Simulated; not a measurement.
Input:

Input:
```yaml
crystal:
  lattice:
    - [4.2301350426, 0.0, 0.0]
    - [0.0, 4.2301350426, 0.0]
    - [0.0, 0.0, 31.0]
  periodic: [true, true, false]
  atoms:
    - { symbol: C, position: [0.0, 0.0, 0.5] }
    - { symbol: C, position: [0.5, 0.5, 0.5] }
    - { symbol: Si, position: [0.2093932781, 0.7093932781, 0.536344494] }
    - { symbol: Si, position: [0.7906067219, 0.2906067219, 0.536344494] }
    - { symbol: Si, position: [0.7093932781, 0.7906067219, 0.463655506] }
    - { symbol: Si, position: [0.2906067219, 0.2093932781, 0.463655506] }
kpoints:
  mp_grid: { grid: [14, 14, 1] }
basis: { xc_grid: 2 }
hamiltonian:
  xc: pbe
  pseudopotentials: { kind: paw }
scf:
  occupations: { method: gaussian, width: 0.05 }
relax:
  f_tol: 0.002
  max_steps: 80
  cell: { stress_2d_tol: 0.01 }
output:
  eigenvalues: true
```

Output (shortened):

```
Pseudopotential: C, paw, valence charge 4
Pseudopotential: Si, paw, valence charge 4
Functional definition: PBE
Crystal: 6 atoms, lattice volume = 554.715 Å³
Basis set: ecut = 420 eV, 10707 PW (Γ), exchange–correlation on 60×60×432 points (8 copies of the dense FFT grid, shifted against one another)
Bands: 18, of which v1, the nominal top of the filled ones, is band 12 counted from 1 (11 counted from 0)
Symmetry: 8 space group operations
Space group: P-421m (ITA 113), of the structure as read, at distance tolerance 8.2e-5 Å
k-points: 36 of 196
SCF 1 converged in 9 iterations: F = -3040.656555 eV  dr2 = 1.99e-11
relax step   1: F+E_penalty+E_count = -3040.65655461 eV  Δ(F+E_penalty+E_count) = +0.000e0 eV  max|allowed force component| = 6.059e-2 eV/Å  Δτ_max = 0.0000 Å  P = -0.385 N/m  Ω = 554.715 Å³  fix = [c, alpha, beta]  reactions: c  0.000 N/m  (9 SCF iters, dr2 …
Crystal: 6 atoms, lattice volume = 552.962 Å³
Basis set: ecut = 420 eV, 10675 PW (Γ), exchange–correlation on 60×60×432 points (8 copies of the dense FFT grid, shifted against one another)
SCF 2 converged in 5 iterations: F = -3040.657987 eV  dr2 = 1.47e-8
relax step   2: F+E_penalty+E_count = -3040.65798744 eV  Δ(F+E_penalty+E_count) = -1.433e-3 eV  max|allowed force component| = 4.606e-2 eV/Å  Δτ_max = 0.0023 Å  P = -0.225 N/m  Ω = 552.962 Å³  energy of the carried Pulay correction = +2.411e-4 eV  fix = [c, …
Crystal: 6 atoms, lattice volume = 550.615 Å³
Basis set: ecut = 420 eV, 10635 PW (Γ), exchange–correlation on 60×60×432 points (8 copies of the dense FFT grid, shifted against one another)
SCF 3 converged in 5 iterations: F = -3040.659113 eV  dr2 = 2.59e-8
relax step   3: F+E_penalty+E_count = -3040.65911257 eV  Δ(F+E_penalty+E_count) = -1.125e-3 eV  max|allowed force component| = 2.753e-2 eV/Å  Δτ_max = 0.0058 Å  P = +0.015 N/m  Ω = 550.615 Å³  energy of the carried Pulay correction = +5.652e-4 eV  fix = [c, …
Crystal: 6 atoms, lattice volume = 550.011 Å³
SCF 4 converged in 4 iterations: F = -3040.659259 eV  dr2 = 4.16e-8
relax step   4: F+E_penalty+E_count = -3040.65925859 eV  Δ(F+E_penalty+E_count) = -1.460e-4 eV  max|allowed force component| = 9.963e-3 eV/Å  Δτ_max = 0.0026 Å  P = +0.018 N/m  Ω = 550.011 Å³  energy of the carried Pulay correction = +6.487e-4 eV  fix = [c, …
Crystal: 6 atoms, lattice volume = 550.357 Å³
SCF 5 converged in 4 iterations: F = -3040.659232 eV  dr2 = 5.10e-9
relax step   5: F+E_penalty+E_count = -3040.65923175 eV  Δ(F+E_penalty+E_count) = +2.684e-5 eV  max|allowed force component| = 3.882e-4 eV/Å  Δτ_max = 0.0009 Å  P = +0.000 N/m  Ω = 550.357 Å³  energy of the carried Pulay correction = +6.009e-4 eV  fix = [c, …
Crystal: 6 atoms, lattice volume = 550.357 Å³
SCF 6 converged in 6 iterations: F = -3040.658658 eV  dr2 = 2.48e-13
relax step   6: F+E_penalty+E_count = -3040.65865814 eV  Δ(F+E_penalty+E_count) = +5.736e-4 eV  max|allowed force component| = 3.829e-4 eV/Å  Δτ_max = 0.0000 Å  P = -0.007 N/m  Ω = 550.357 Å³  fix = [c, alpha, beta]  reactions: c  0.000 N/m  stress off target …
SCF converged after 6 iterations
Free energy (F): -3040.658658 eV
Harris-Foulkes:  -3040.658658 eV  (|F-HF|=1.00e-11)
Internal energy: -3040.656310 eV  (E = F + TS)
E sigma→0 (E₀):  -3040.657484 eV
Entropy (-TS):   -0.002349 eV (-0.391 meV/atom)
Fermi energy:    -5.221415 eV
--- Per-component energies (eV) ---
  E_band       = -259.660826
  E_kinetic    = 339.771978
  E_local      = -19458.711000  (includes V_loc(G=0)·N_el)
  E_nonlocal   = 156.930307
  E_hartree    = 9513.904561
  E_xc         = -315.526424
  E_vxc        = -304.069139  (∫ρ·V_xc dr)
  E_paw        = -2247.765810  (= ΣΔE_a)
  E_vpaw       = -21.392163  (= ΣTr[D̂ρ^β])
  E_aug_tail   = 0.000041  (compensation charges beyond the density's cutoff)
  E_ewald      = 8970.740038
  E_smearing   = -0.002349  (= −TS)
  E_closure    =  0.000000  (closes the sum)
  Σ components = -3040.658658   (vs F -3040.658658, Δ=0.00e0)
--- Forces (eV/Å), atoms counted from 1 ---
  atom   1  C      0.00000000     0.00000000     0.00000000
  atom   2  C      0.00000000     0.00000000     0.00000000
  atom   3  Si    -0.00038290    -0.00038290     0.00026000
  atom   4  Si     0.00038290     0.00038290     0.00026000
  atom   5  Si    -0.00038290     0.00038290    -0.00026000
  atom   6  Si     0.00038290    -0.00038290    -0.00026000
  max |Σ_I F_I| component: 2.05e-16 eV/Å
--- 2D stress c σ (N/m, compression-positive) ---
       -0.006830       0.000000       0.000000
        0.000000      -0.006830       0.000000
        0.000000       0.000000       0.000000
  P = ½ c Tr σ = -0.0068 N/m
--- Band table (eV; the first three rows and the last of 36) ---
  k-point 0: bands = ["-19.9831", "-16.0314", "-14.2318", "-12.1214", "-12.1214", "-9.6312", "-9.4791", "-8.2469", "-7.5226", "-7.5226", "-5.6643", "-5.4697", "-4.9974", "-4.9974", "-2.2749", "-0.9067 (-0.9067°)", "-0.5857", "-0.5151"]
  k-point 1: bands = ["-19.9501", "-16.1142", "-14.2047", "-12.1018", "-12.1011", "-9.6863", "-9.4918", "-8.1194", "-7.6255", "-7.6100", "-5.6745", "-5.6561", "-5.0253", "-4.6908", "-2.1346", "-1.2031 (-1.2031°)", "-0.6385", "-0.4765"]
  k-point 2: bands = ["-19.8516", "-16.3496", "-14.1181", "-12.0464", "-12.0370", "-9.8739", "-9.5152", "-7.9468", "-7.8368", "-7.6771", "-5.9437", "-5.6341", "-5.1130", "-4.1626", "-1.7801 (-1.7801°)", "-1.6117 (-1.6116°)", "-0.7621", "-0.3799"]
  k-point 35: bands = ["-17.8615", "-17.8615", "-14.4391", "-14.4391", "-11.4110", "-11.4110", "-8.7796", "-8.7796", "-6.5546", "-6.5546", "-5.4558", "-5.4558", "-4.9377", "-4.9377", "-1.5007", "-1.5007", "0.5191", "0.5191"]
  ° read free of the cell's end (the report's vacuum.weakly_bound_levels)
--- Relaxed structure (5 steps of the walk, 5 accepted, 1 SCFs on fresh bases) ---
  F+E_penalty+E_count = -3040.65865814 eV   max|allowed force component| = 3.829e-4 eV/Å   (the final SCF, on the basis selected at the relaxed cell)
  cell:  # Å, volume = 550.3566 Å³
    - [4.213483001281339, 0.0, 2.064430826626134e-82]
    - [0.0, 4.213483001281339, -2.4517559789972696e-96]
    - [1.5128915502913822e-81, -1.796737801122306e-95, 31.0]
  atoms:
    - { symbol: C, position: [0.0, 0.0, 0.5] }
    - { symbol: C, position: [0.5, 0.5, 0.5] }
    - { symbol: Si, position: [0.21080127554494127, 0.7108012755449412, 0.536357160027788] }
    - { symbol: Si, position: [0.7891987244550588, 0.2891987244550588, 0.536357160027788] }
    - { symbol: Si, position: [0.7108012755449412, 0.7891987244550588, 0.4636428399722118] }
    - { symbol: Si, position: [0.2891987244550588, 0.21080127554494127, 0.4636428399722118] }
```

Cost: very roughly 3 core-minutes on shared cores.

Space group P-42_1m (buckled pentagonal (penta-graphene)-type). The layer was typed in or built on a layer type; whether it exists free-standing was not checked. The PBE relaxation kept the symmetry of its start; its stability against distortions is not shown here.

Potentials: the later of the program's two PAW sets.

The program is a plane-wave DFT code.
